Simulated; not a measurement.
Sb2Pt in space group Pa-3 (No. 205; Pt on 4a, Sb on 8c) at seven volumes, the unnamed program at the r²SCAN level (PAW), atoms relaxed at each in a fixed cubic cell. One row is withheld.

```csv
V (Å³/atom),P (GPa)
20.855,14.18
21.543,8.57
22.230,3.91
22.918,0.03
23.605,?
24.293,-5.81
24.980,-8.01
```

Question: Fit the shown pressures and predict the withheld one.

Answer: Third-order Birch–Murnaghan: P = (3/2)B₀(x^(7/2) − x^(5/2))[1 + (3/4)(B′ − 4)(x − 1)] with x = (V₀/V)^(2/3). Least squares on the six rows gives V₀ = 22.926 Å³/atom, B₀ = 116.9 GPa, B′ = 5.24. At V = 23.605, x = 0.9807 and P = -3.16 GPa. The run itself gave -3.18 GPa.

The cell was relaxed with r²SCAN under the symmetry of its start. The run is not spin-polarised. Scalar-relativistic: spin–orbit coupling is off unless named, which matters more the heavier the elements.

Potentials: the later of the program's two PAW sets.
